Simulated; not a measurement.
**Bi₂Te₂Se, relaxation**

The command:

```bash
dft run input.yaml --threads 2 --pin off --max-ram 2560MiB --backend cpu --events-out ev --progress --plain --runs-dir out
```

Input:

```yaml
crystal:
  lattice:
    - [0.0, 4.427928, 0.0]
    - [4.427928, 0.0, 0.0]
    - [2.213964, 2.213964, -6.94915]
  atoms:
    - { symbol: Se, position: [0.0, 0.0, 0.0] }
    - { symbol: Bi, position: [0.353, 0.353, 0.294] }
    - { symbol: Bi, position: [0.647, 0.647, 0.706] }
    - { symbol: Te, position: [0.5, 0.0, 0.0] }
    - { symbol: Te, position: [0.0, 0.5, 0.0] }
  symmetry: { tolerance: 0.0003 }
kpoints:
  mp_grid: { grid: [7, 7, 7], shift: [0, 0, 0] }
magnetization:
  spin_polarized: false
scf:
  occupations: { method: fermi_dirac }
  lower_state_search: "off"
hamiltonian:
  pseudopotentials: { kind: paw }
  xc: r2scan
basis:
  ecutwfc: 500
  fft_grid_basis: typed
relax:
  max_steps: 60
  cell: { p_target: 0.0 }
  f_tol: 0.03
output:
  forces: true
  stress: true
  eigenvalues: true
  bader: true
  populations: true
  elf: true
  write_potential: true
  volumetric_format: npy
  dos:
    e_range: [-12, 8]
    de: 0.05
    projected: { site_lists: { Bi: [Bi], Se: [Se], Te: [Te] } }
checkpoint:
  read: saved_state
```

Origin of the cell: a known structure type with other elements, at an estimated volume, so it need not be a known compound.

The smearing width isn't typed, so it takes its default of 0.1 eV.

The saved state is a converged single point of the same cell.

Steps («new basis» is an SCF on plane waves selected anew at the same cell):

| step | ΔF (meV/atom) | max force component (eV/Å) | P (GPa) | volume (Å³) | SCF iterations | step was |
| --- | --- | --- | --- | --- | --- | --- |
| 1 | 0.0 | 2.693 | 44.20 | 136.25 | 6 | accepted |
| 2 | -863.3 | 1.171 | 23.84 | 151.03 | 7 | accepted |
| 3 | -1354.7 | 0.410 | 12.51 | 163.72 | 7 | accepted |
| 4 | -1640.8 | 0.042 | 5.74 | 173.67 | 7 | accepted |
| 5 | -1799.8 | 0.085 | 2.08 | 177.82 | 7 | accepted |
| 6 | -1880.3 | 0.228 | 0.74 | 176.58 | 7 | accepted |
| 7 | -1959.0 | 0.402 | 0.31 | 173.47 | 7 | accepted |
| 8 | -2035.6 | 0.303 | 0.37 | 169.25 | 7 | accepted |
| 9 | -2077.1 | 0.394 | 1.06 | 164.02 | 6 | accepted |
| 10 | -2062.7 | 0.200 | -3.25 | 172.73 | 7 | rejected |
| 11 | -2083.2 | 0.113 | 0.06 | 163.52 | 9 | accepted |
| 12 | -2084.5 | 0.130 | 0.52 | 158.04 | 8 | accepted |
| 13 | -2085.6 | 0.015 | 0.00 | 160.34 | 6 | accepted |
| 14 | -2085.7 | 0.002 | 0.00 | 159.95 | 7 | accepted |
| 15 | -2104.0 | 0.005 | 0.98 | 159.95 | 9 | new basis |
| 16 | -2106.8 | 0.003 | 0.38 | 162.32 | 5 | accepted |
| 17 | -2107.2 | 0.001 | -0.11 | 164.36 | 5 | accepted |
| 18 | -2107.2 | 0.000 | 0.00 | 163.90 | 5 | accepted |
| 19 | -2107.3 | 0.000 | 0.00 | 163.90 | 6 | new basis |

The starting structure.

Space group I4/mmm (No. 139); the run's cell has a = 4.428 Å, b = 4.428 Å, c = 7.622 Å, α = 73.11°, β = 73.11°, γ = 90.00°. Shortest distances: Se–Te 2.21 Å, Bi–Te 3.01 Å, Te–Te 3.13 Å.

After:

Space group I4/mmm (No. 139); the run's cell has a = 5.789 Å, b = 5.789 Å, c = 6.378 Å, α = 63.01°, β = 63.01°, γ = 90.00°. Shortest distances: Se–Te 2.89 Å, Bi–Bi 3.07 Å, Bi–Te 3.28 Å, Bi–Se 3.35 Å.

```yaml
crystal:
  lattice:
    - [0.00000, 5.78895, 0.00000]
    - [5.78895, 0.00000, 0.00000]
    - [2.89448, 2.89448, -4.89073]
  atoms:
    - { symbol: Se, position: [0.00000, 0.00000, 0.00000] }
    - { symbol: Bi, position: [0.34298, 0.34298, 0.31404] }
    - { symbol: Bi, position: [0.65702, 0.65702, 0.68596] }
    - { symbol: Te, position: [0.50000, 0.00000, 0.00000] }
    - { symbol: Te, position: [0.00000, 0.50000, 0.00000] }
```

| Property | Result |
| --- | --- |
| Free energy lowered by | 2107.3 meV/atom |
| Volume change | 20.29 % |
| Final pressure | 0.00 GPa |
| Relaxation steps listed | 19 |
| Formation energy (elements under the same functional, gases as molecules, uncorrected) | 0.147 eV/atom |

Caveats: no dispersion correction, so spacings can come out too large where layers or molecules are weakly bound; no spin-orbit coupling, though heavy elements are present; the relaxation held the start's symmetry, so the end may be a saddle point.

It ran for 510 s of wall time on 2 CPU thread(s) of a shared host, from a saved density.
